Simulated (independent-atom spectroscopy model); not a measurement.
# Microprobe k-ratios of CsCuBr₃

Material: CsCuBr₃, density 4.618 g/cm³ (from a DFT-relaxed cell). Simulated microprobe data: single-scattering Monte Carlo (8000 tracks, Dirac elastic cross sections, Joy-Luo stopping), k-ratios against notional pure-element standards, absorption on the way out, no fluorescence or Coster-Kronig feeding. H to Be give no line.

Input settings:

```yaml
task: "epma"
elements: ["Cs", "Cu", "Br"]
counts: [1, 1, 3]
density: 4.618   # g/cm^3
beam_energy: 15.0   # keV
take_off_angle: 40   # deg
```

Beam 15 keV at normal incidence, take-off angle 40°.

```tsv
line	mass share (%)	k-ratio	k / mass fraction	escaping fraction	mean depth (nm)
Cs Lα	30.5	0.278	0.91	0.91	320
Cu Kα	14.6	0.157	1.08	0.97	250
Br Lα	55.0	0.396	0.72	0.54	390
```

Run: 0.43 s of CPU time on 1 thread of Intel(R) Xeon(R) Processor @ 2.60GHz (shared host), peak memory 0.87 GiB. The time includes the standards where they had not yet been cached.
